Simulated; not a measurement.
CdS:
```cif
data_CdS
_chemical_formula_sum 'Cd1 S1'
_space_group_name_H-M_alt 'P 1'
_space_group_IT_number 1
_cell_length_a 3.88538
_cell_length_b 3.88538
_cell_length_c 3.88538
_cell_angle_alpha 60.000
_cell_angle_beta 60.000
_cell_angle_gamma 60.000
loop_
_space_group_symop_operation_xyz
  'x, y, z'
loop_
_atom_site_label
_atom_site_type_symbol
_atom_site_fract_x
_atom_site_fract_y
_atom_site_fract_z
_atom_site_occupancy
Cd1 Cd 0.00000 0.00000 0.00000 1
S1 S 0.50000 0.50000 0.50000 1
```

Relaxed with PBE.

### Question
Give the optical modes at the zone centre with their infrared activity from DFPT, PBE (plane waves, PAW).

### Answer
Transverse frequencies, without the LO–TO term; a row sums one degenerate level.

```csv
ω (cm⁻¹),degeneracy,IR ((D/Å)²/amu),activity,symmetry
119,3,24.89,IR,T1u
```

### Question
How high does the top mode go among those that the LO–TO term moves?

### Answer
246 cm⁻¹ for q along x.

Space group Fm-3m (rock salt). This is a known high-pressure phase of the composition, computed here at zero pressure and temperature. The PBE relaxation kept the symmetry of its start. At this level the phase is dynamically unstable (imaginary phonons).

Potentials: the later of the program's two PAW sets.
